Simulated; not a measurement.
Input file for the program:

Input:
```yaml
crystal:
  lattice:
    - [3.8722, 0.0, 0.0]
    - [0.0, 3.8722, 0.0]
    - [0.0, 0.0, 3.616]
  atoms:
    - { symbol: Sr, position: [0.5, 0.5, 0.5] }
    - { symbol: Al, position: [0.0, 0.0, 0.0] }
    - { symbol: O, position: [0.5, 0.0, 0.0] }
    - { symbol: O, position: [0.0, 0.5, 0.0] }
    - { symbol: F, position: [0.0, 0.0, 0.5] }
kpoints:
  mp_grid: { grid: [6, 6, 7] }
basis: { xc_grid: 2 }
hamiltonian:
  xc: pbesol
  pseudopotentials: { paw: { folder: ./paw }, kind: paw }
scf:
  occupations: { method: gaussian, width: 0.05 }
relax:
  f_tol: 0.02
  max_steps: 150
  cell: {}
output: { eigenvalues: true }
```

Output (shortened):

```
Pseudopotential: Sr, paw, valence charge 10
Pseudopotential: Al, paw, valence charge 3
Pseudopotential: O, paw, valence charge 6
Pseudopotential: F, paw, valence charge 7
Functional definition: PBEsol
Crystal: 5 atoms, lattice volume = 54.218 Å³
Basis set: ecut = 420 eV, 1061 PW (Γ), exchange–correlation on 54×54×50 points (8 copies of the dense FFT grid, shifted against one another)
Bands: 21, of which v1, the nominal top of the filled ones, is band 16 counted from 1 (15 counted from 0)
Symmetry: 16 space group operations
Space group: P4/mmm (ITA 123), of the structure as read, at distance tolerance 3.8e-5 Å
k-points: 40 of 252
SCF 1 converged in 9 iterations: F = -5946.957924 eV  dr2 = 3.49e-8
relax step   1: F+E_penalty+E_count = -5946.95792449 eV  Δ(F+E_penalty+E_count) = +0.000e0 eV  max|allowed force component| = 0.0 eV/Å  Δτ_max = 0.0000 Å  P = +0.316 GPa  Ω = 54.218 Å³  (9 SCF iters, dr2 threshold 1.00e-7 eV, accepted)
Crystal: 5 atoms, lattice volume = 54.048 Å³
Basis set: ecut = 420 eV, 1053 PW (Γ), exchange–correlation on 54×54×50 points (8 copies of the dense FFT grid, shifted against one another)
SCF 2 converged in 6 iterations: F = -5947.023372 eV  dr2 = 1.23e-8
relax step   2: F+E_penalty+E_count = -5947.02337178 eV  Δ(F+E_penalty+E_count) = -6.545e-2 eV  max|allowed force component| = 0.0 eV/Å  Δτ_max = 0.0000 Å  P = +0.631 GPa  Ω = 54.048 Å³  energy of the carried Pulay correction = +5.359e-4 eV  (6 SCF iters, dr2 …
Crystal: 5 atoms, lattice volume = 54.238 Å³
Basis set: ecut = 420 eV, 1029 PW (Γ), exchange–correlation on 54×54×50 points (8 copies of the dense FFT grid, shifted against one another)
SCF 3 converged in 6 iterations: F = -5947.093042 eV  dr2 = 8.90e-8
relax step   3: F+E_penalty+E_count = -5947.09304235 eV  Δ(F+E_penalty+E_count) = -6.967e-2 eV  max|allowed force component| = 0.0 eV/Å  Δτ_max = 0.0000 Å  P = +0.104 GPa  Ω = 54.238 Å³  energy of the carried Pulay correction = +2.728e-4 eV  (6 SCF iters, dr2 …
Crystal: 5 atoms, lattice volume = 54.274 Å³
SCF 4 converged in 4 iterations: F = -5947.093601 eV  dr2 = 1.59e-7
relax step   4: F+E_penalty+E_count = -5947.09360139 eV  Δ(F+E_penalty+E_count) = -5.590e-4 eV  max|allowed force component| = 0.0 eV/Å  Δτ_max = 0.0000 Å  P = +0.035 GPa  Ω = 54.274 Å³  energy of the carried Pulay correction = +2.004e-4 eV  (4 SCF iters, dr2 …
Crystal: 5 atoms, lattice volume = 54.289 Å³
SCF 5 converged in 4 iterations: F = -5947.093571 eV  dr2 = 2.35e-9
relax step   5: F+E_penalty+E_count = -5947.09357072 eV  Δ(F+E_penalty+E_count) = +3.066e-5 eV  max|allowed force component| = 0.0 eV/Å  Δτ_max = 0.0000 Å  P = -0.006 GPa  Ω = 54.289 Å³  energy of the carried Pulay correction = +1.638e-4 eV  (4 SCF iters, dr2 …
Crystal: 5 atoms, lattice volume = 54.289 Å³
Basis set: ecut = 420 eV, 1029 PW (Γ), exchange–correlation on 54×54×54 points (8 copies of the dense FFT grid, shifted against one another)
SCF 6 converged in 7 iterations: F = -5947.098341 eV  dr2 = 1.22e-11
relax step   6: F+E_penalty+E_count = -5947.09834097 eV  Δ(F+E_penalty+E_count) = -4.770e-3 eV  max|allowed force component| = 0.0 eV/Å  Δτ_max = 0.0000 Å  P = +0.133 GPa  Ω = 54.289 Å³  stress off target by 5.73e-1 GPa  SCF on the basis re-selected at this …
Crystal: 5 atoms, lattice volume = 54.344 Å³
SCF 7 converged in 4 iterations: F = -5947.098492 eV  dr2 = 8.08e-8
relax step   7: F+E_penalty+E_count = -5947.09849204 eV  Δ(F+E_penalty+E_count) = -1.511e-4 eV  max|allowed force component| = 0.0 eV/Å  Δτ_max = 0.0000 Å  P = +0.019 GPa  Ω = 54.344 Å³  energy of the carried Pulay correction = -1.254e-4 eV  (4 SCF iters, dr2 …
Crystal: 5 atoms, lattice volume = 54.344 Å³
SCF 8 converged in 6 iterations: F = -5947.098612 eV  dr2 = 4.22e-11
relax step   8: F+E_penalty+E_count = -5947.09861190 eV  Δ(F+E_penalty+E_count) = -1.199e-4 eV  max|allowed force component| = 0.0 eV/Å  Δτ_max = 0.0000 Å  P = +0.020 GPa  Ω = 54.344 Å³  stress off target by 5.93e-2 GPa  SCF on the basis re-selected at this …
Crystal: 5 atoms, lattice volume = 54.353 Å³
SCF 9 converged in 4 iterations: F = -5947.098593 eV  dr2 = 1.89e-9
relax step   9: F+E_penalty+E_count = -5947.09859273 eV  Δ(F+E_penalty+E_count) = +1.917e-5 eV  max|allowed force component| = 0.0 eV/Å  Δτ_max = 0.0000 Å  P = -0.001 GPa  Ω = 54.353 Å³  energy of the carried Pulay correction = -2.174e-5 eV  (4 SCF iters, dr2 …
Crystal: 5 atoms, lattice volume = 54.353 Å³
SCF 10 converged in 6 iterations: F = -5947.098614 eV  dr2 = 1.14e-11
relax step  10: F+E_penalty+E_count = -5947.09861421 eV  Δ(F+E_penalty+E_count) = -2.148e-5 eV  max|allowed force component| = 0.0 eV/Å  Δτ_max = 0.0000 Å  P = -0.001 GPa  Ω = 54.353 Å³  stress off target by 2.82e-3 GPa  SCF on the basis re-selected at this …
SCF converged after 6 iterations
Free energy (F): -5947.098614 eV
Harris-Foulkes:  -5947.098614 eV  (|F-HF|=9.09e-12)
Internal energy: -5947.098614 eV  (E = F + TS)
E sigma→0 (E₀):  -5947.098614 eV
Fermi energy:    11.831763 eV
--- Per-component energies (eV) ---
  E_band       = -36.094686
  E_kinetic    = 801.509713
  E_local      = -1609.895364  (includes V_loc(G=0)·N_el)
  E_nonlocal   = 436.401645
  E_hartree    = 506.789616
  E_xc         = -433.651883
  E_vxc        = -471.163493  (∫ρ·V_xc dr)
  E_paw        = -3609.387434  (= ΣΔE_a)
  E_vpaw       = -206.528605  (= ΣTr[D̂ρ^β])
  E_aug_tail   = 0.002286  (compensation charges beyond the density's cutoff)
  E_ewald      = -2039.133699
  E_core_change = 0.266506  (= ΣΔE_core)
  E_smearing   =  0.000000  (= −TS)
  E_closure    =  0.000000  (closes the sum)
  Σ components = -5947.098614   (vs F -5947.098614, Δ=0.00e0)
--- Forces (eV/Å), atoms counted from 1 ---
  atom   1  Sr     0.00000000     0.00000000     0.00000000
  atom   2  Al     0.00000000     0.00000000     0.00000000
  atom   3  O      0.00000000     0.00000000     0.00000000
  atom   4  O      0.00000000     0.00000000     0.00000000
  atom   5  F      0.00000000     0.00000000     0.00000000
  max |Σ_I F_I| component: 0.0 eV/Å
--- Stress (GPa, compression-positive) ---
       -0.002323       0.000000       0.000000
        0.000000      -0.002323       0.000000
        0.000000       0.000000       0.002817
  P = ⅓ Tr σ = -0.0006 GPa (-0.006 kbar)
--- Band table (eV; the first three rows and the last of 40) ---
  k-point 0: bands = ["-23.3439", "-15.4078", "-7.8475", "-6.2951", "-5.4825", "-5.4825", "-5.2574", "1.6043", "3.1656", "3.1656", "5.9056", "5.9056", "8.1537", "8.4700", "9.1756", "9.1756", "13.5994", "14.2516", "15.2045", "16.5336", "16.6180"]
  k-point 1: bands = ["-23.3374", "-15.3926", "-8.0482", "-6.2836", "-5.4667", "-5.4667", "-5.0611", "1.6167", "3.2215", "3.2215", "5.7282", "5.7282", "7.7579", "8.2155", "9.0964", "9.0964", "14.0540", "14.7087", "15.5950", "16.6496", "17.0456"]
  k-point 2: bands = ["-23.3230", "-15.3581", "-8.4224", "-6.2574", "-5.4306", "-5.4306", "-4.7031", "1.6761", "3.3727", "3.3727", "5.3185", "5.3185", "6.9740", "7.7321", "8.9355", "8.9355", "15.0858", "15.6955", "16.5248", "16.9471", "18.0903"]
  k-point 39: bands = ["-23.2366", "-15.3450", "-7.0996", "-7.0996", "-5.7975", "-5.7975", "-5.5166", "0.2982", "3.4339", "3.4339", "5.0714", "6.5896", "7.9682", "8.2711", "8.2711", "10.0637", "14.5547", "16.3173", "16.3173", "19.2440", "19.2596"]
--- Relaxed structure (7 steps of the walk, 7 accepted, 3 SCFs on fresh bases) ---
  F+E_penalty+E_count = -5947.09861421 eV   max|allowed force component| = 0.0 eV/Å   (the final SCF, on the basis selected at the relaxed cell)
  cell:  # Å, volume = 54.3528 Å³
    - [3.7758445776765464, 0.0, 0.0]
    - [0.0, 3.7758445776765464, 0.0]
    - [0.0, 0.0, 3.8123600214232694]
  atoms:
    - { symbol: Sr, position: [0.49999999999999994, 0.49999999999999994, 0.5] }
    - { symbol: Al, position: [0.0, 0.0, 0.0] }
    - { symbol: O, position: [0.49999999999999994, 0.0, 0.0] }
    - { symbol: O, position: [0.0, 0.49999999999999994, 0.0] }
    - { symbol: F, position: [0.0, 0.0, 0.5] }
```

Cost: roughly 70 core-seconds on shared cores.

The start of the workflow was typed in or built on a structure type; neither database checked (COD, Materials Project) lists it. Its standing as an ambient phase is unchecked. The PBEsol relaxation kept the symmetry of its start; whether a distortion lowers the energy is not shown. Scalar-relativistic: spin–orbit coupling is off unless named, which matters more the heavier the elements.

Potentials: the earlier of the program's two PAW sets. The files were generated under PBE; for other functionals the program regenerates the frozen cores, and for LDA and PBEsol the local potential too.

The program is a plane-wave DFT code.
